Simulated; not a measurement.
The relaxed structure here is a generated cell of Ru: the first start was made by placing the elements on the sites of a structure type, and the end was not matched to a known phase here, so it may be hypothetical. Known forms of Ru include space group No. 194.

A relaxed structure of Ru. All values below come from r2SCAN (plane waves to 500 eV, PAW, scalar-relativistic).

```xyz
2
Lattice="0.0000 2.7067 2.7067 2.7067 0.0000 2.7067 2.7067 2.7067 0.0000" Properties=species:S:1:pos:R:3 pbc="T T T"
Ru     4.0601     4.0601     4.0601
Ru     2.7067     2.7067     2.7067
```

Task: Find the space group and the Wyckoff positions (tolerance 0.01 Å).

Result: Space group Fd-3m, origin choice 1 (No. 227); a = 5.413 Å, b = 5.413 Å, c = 5.413 Å, α = 90.00°, β = 90.00°, γ = 90.00°

```csv
atom,site,symmetry,x,y,z
Ru,8a,-43m,0.0000,0.0000,0.0000
```

This is the diamond type.

Task: Give the shortest distances between elements (the closest pairs, up to four, under 3.6 Å).

Result: Ru–Ru 2.34 Å.

- Volume per atom: 19.83 Å³
- Band gap: no gap (metallic)
- Density of states at the Fermi level: about 0.76 states/eV/atom (0.05 eV Fermi–Dirac broadening, 15×15×15 k-mesh)

The run was made without spin polarisation, so magnetic order was not tested.

The run could not lose the symmetry of its start: the end is stationary, and may be a saddle point rather than a minimum.

All atoms sit on sites fixed by symmetry, so only the cell could relax.
